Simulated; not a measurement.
A distorted cell of HfSiO$_{4}$ (zircon type, space group I4_1/amd):

```yaml
crystal:
  lattice:
    - [-3.30092, 3.30092, 2.98711]
    - [3.30092, -3.30092, 2.98711]
    - [3.30092, 3.30092, -2.98711]
  atoms:
    - { symbol: O, position: [0.13416, 0.31901, 0.81515] }
    - { symbol: O, position: [0.61584, 0.93099, 0.68485] }
    - { symbol: O, position: [0.24614, 0.93099, 0.31515] }
    - { symbol: O, position: [0.50386, 0.31901, 0.18485] }
    - { symbol: O, position: [0.68099, 0.86584, 0.18485] }
    - { symbol: O, position: [0.06901, 0.75386, 0.68485] }
    - { symbol: O, position: [0.06901, 0.38416, 0.31515] }
    - { symbol: O, position: [0.68099, 0.49614, 0.81515] }
    - { symbol: Si, position: [0.50000, 0.50000, 0.00000] }
    - { symbol: Si, position: [0.25000, 0.75000, 0.50000] }
    - { symbol: Hf, position: [0.75000, 0.25000, 0.50000] }
    - { symbol: Hf, position: [0.00000, 0.00000, 0.00000] }
```

Computed with PBE (plane waves to 420 eV, PAW, scalar-relativistic). k mesh 6×6×6 (Γ-centred), Fermi-Dirac smearing 0.05 eV. E stands for the smeared free energy. Stress and pressure are positive under compression. HfSiO4 is run without spin polarisation. HfSiO4 was relaxed with its symmetry unable to fall. Relaxed HfSiO4 has the space group of a phase filed in the COD or a table of measured cells, and wasn't matched to it further. Spin-orbit coupling is left out, though Hf is heavy. The PAW data are the program's earlier set.

Question: What is the stress tensor (GPa)?

Answer: 
```
    4.3      0.0      0.0
    0.0      4.3      0.0
    0.0      0.0      5.2
```
The pressure, a third of the trace, is 4.6 GPa.

Question: It is the relaxed cell scaled evenly to V/V₀ = 0.980, atoms relaxed where free. What is its energy relative to the relaxed cell?

Answer: 3.1 meV/atom.

(Under strain, the slope of the energy per volume gives the stress and its curvature an elastic modulus.)
